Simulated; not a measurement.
All numbers below come from DFT PBE, scalar-relativistic, plane waves, PAW. Settings: cutoff 420 eV, Γ-centred meshes no coarser than 0.19 Å⁻¹ for metals and 0.3 Å⁻¹ for insulators (2π included), Gaussian smearing.

Temperature and zero-point effects are left out. Only the structures computed here compete, so a lower one can exist. For metals, differences of a few meV/atom aren't resolved. Spin–orbit coupling is left out. No run is spin-polarised.

7 distinct structures were compared, and 2 of them are shown here.

Which of these relaxed structures of CdAu is the lowest in energy?
A. Space group P2_13 (No. 198), cubic, a = 5.420 Å. Cd has 7 Au at 2.89–2.91 Å and 6 Cd at 3.35 Å; Au is coordinated by 7 Cd at 2.89–2.91 Å and 6 Au at 3.35 Å.
B. Space group P31m (No. 157), trigonal, a = 8.285 Å, c = 5.881 Å. Around Cd on Wyckoff site c (3 atoms of the primitive cell) lie 8 Au at 2.93–3.05 Å and 5 Cd at 3.17–3.27 Å (next Cd at 3.89 Å); around Cd on Wyckoff site c (3 atoms of the primitive cell) lie 8 Au at 2.88–3.06 Å, 1 Cd at 3.04 Å, 3 Cd at 3.26–3.27 Å and 2 Cd at 3.77 Å (next Cd at 4.44 Å); Cd on Wyckoff site b (2 atoms of the primitive cell) has 8 Au at 2.90–2.98 Å and 3 Cd at 3.17 Å (next Cd at 3.77 Å); around Cd on Wyckoff site a (1 atom of the primitive cell) lie 8 Au at 2.90–3.00 Å and 3 Cd at 3.04 Å.

B. The P31m (No. 157) one; the other lies 25 meV/atom higher.

Cost: 11 of the runs behind this (PBE cell relaxation) needed 9.3 s to 14 min of wall time each (median 55 s), on 1 to 4 threads of various Arm Neoverse and Intel Xeon processors. Launch command of the longest: `dft run input.yaml --threads 1 --pin off --max-ram 2560MiB --backend cpu --events-out ev --progress --plain --runs-dir out`. The hosts were shared with other jobs. The program was a development build.
